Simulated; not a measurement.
An elastic tensor (GPa, Voigt order, standard axes) from DFT-PBEsol with PAW potentials:

```
 259   102  58.9   0.0   0.0   0.0
 102   259  58.9   0.0   0.0   0.0
58.9  58.9   289   0.0   0.0   0.0
 0.0   0.0   0.0   110   0.0   0.0
 0.0   0.0   0.0   0.0   110   0.0
 0.0   0.0   0.0   0.0   0.0   142
```

**Question.** Which compound is it?
A) Ca4Sb2O, I4/mmm (Ca on 4e, Ca on 4c, Sb on 4e, O on 2b)
B) AlN, P4_2/mnm (Al on 4g, N on 4f)
C) TaAl3, I4/mmm (Ta on 2a, Al on 2b, Al on 4d)
D) TaRu, L1₀ or tetragonal B2

**Answer.** C, TaAl3, I4/mmm (Ta on 2a, Al on 2b, Al on 4d)

The workflow started from a Materials Project entry (that database holds measured and hypothetical structures alike); the Crystallography Open Database files this formula in space group No. 139, but the cells were not matched. Whether it is the stable phase at ambient conditions was not checked. The PBEsol relaxation kept the symmetry of its start; whether a distortion lowers the energy is not shown. No spin polarisation was allowed. As this level gives no gap, shear constants depend on the k-mesh and smearing (Fermi–Dirac, 0.1 eV here). Scalar-relativistic: spin–orbit coupling is off unless named, which matters more the heavier the elements.

Potentials: the later of the program's two PAW sets.
